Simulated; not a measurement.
BeSe:
```yaml
crystal:
  lattice:
    - [0.00000, 2.57308, 2.57308]
    - [2.57308, 0.00000, 2.57308]
    - [2.57308, 2.57308, 0.00000]
  atoms:
    - { symbol: Be, position: [0.00000, 0.00000, 0.00000] }
    - { symbol: Se, position: [0.75000, 0.75000, 0.75000] }
```

Relaxed with HSE06. Special points in fractions of this cell's reciprocal vectors: Γ (0.000, 0.000, 0.000); X (0.500, 0.000, 0.500); U (0.625, 0.250, 0.625); K (0.375, 0.375, 0.750); L (0.500, 0.500, 0.500); W (0.500, 0.250, 0.750).

Task: List the band energies nearest the valence-band maximum at these points for HSE06 (plane waves, PAW).

Result: In eV from the valence-band maximum; about four levels below and three above (degenerate sets whole), none deeper than 8.9 eV; points with the same levels are listed once.

```json
[
 {"k": "Γ", "below": "0.00 0.00 0.00", "above": "5.45 6.08 6.08 6.08"},
 {"k": "X", "below": "-5.59 -2.88 -2.88", "above": "3.47 5.11 13.30 13.30"},
 {"k": "U", "below": "-5.12 -4.35 -2.40", "above": "4.66 7.91 11.11"},
 {"k": "L", "below": "-6.25 -1.16 -1.16", "above": "5.34 7.05 7.05"},
 {"k": "W", "below": "-4.86 -4.12 -3.54", "above": "7.11 8.39 8.48"}
]
```

Space group F-43m (zinc blende). Symmetry was held in the HSE06 relaxation. The hybrid was solved on a coarse mesh, the path and, where they were found, the r²SCAN edge points; its band edges are the extreme levels among these. Scalar-relativistic: spin–orbit coupling is off unless named, which matters more the heavier the elements.

Potentials: the earlier of the program's two PAW sets. The files were generated under PBE; for other functionals the program regenerates the frozen cores, and for LDA and PBEsol the local potential too.
